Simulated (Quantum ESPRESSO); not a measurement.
```
CELL_PARAMETERS angstrom
      3.25251     0.00000     0.00000
     -1.62625     2.81676     0.00000
      0.00000     0.00000    13.61727
ATOMIC_POSITIONS crystal
  Mo 0.00000 0.00000 0.25915
  Mo 0.00000 0.00000 0.74085
  Se 0.66667 0.33333 0.86489
  Se 0.33333 0.66667 0.13511
  S  0.33333 0.66667 0.37059
  S  0.66667 0.33333 0.62941
```
Geometry: a computed entry of the Materials Project; it was not checked against measured cells. It is MoSeS in P-3m1; whether this form has been observed was not checked. Stability against distortions was not tested. Forces on the atoms reach 0.23 eV/Å at this level. The layers lie 3.7 Å apart; this gap hangs on dispersion, and neither it nor the stacking was checked against the measured crystal. The run has no spin polarisation.

A lattice sum over point charges, one formal value an element (Mo +4, Se -2, S -2), with no Sternheimer factor, costs far less than a self-consistent run. Taken along the main axis of each site's self-consistent tensor, it gives:

| site | V along that axis, point charges (a.u.) |
|---|---|
| Mo (atoms 1, 2) | -0.127 |
| Se (atoms 3, 4) | 0.041 |
| S (atoms 5, 6) | 0.021 |

### Question
How do the values of PBE PAW (JTH datasets; density from pw.x of a modified build of Quantum ESPRESSO, gradients reconstructed from it by a script) compare?

### Answer
```tsv
site	Vzz, PAW (a.u.)	PAW over point charges
Mo	-0.863	6.8
Se	-1.081	-26
S	-0.581	-28
```
Along that axis the sign differs on Se, S.  Cores are frozen. Against all-electron runs on small test molecules, this scheme's |Vzz| missed by +6 % on Mo, −3 % on S. Se had no test against all-electron runs.
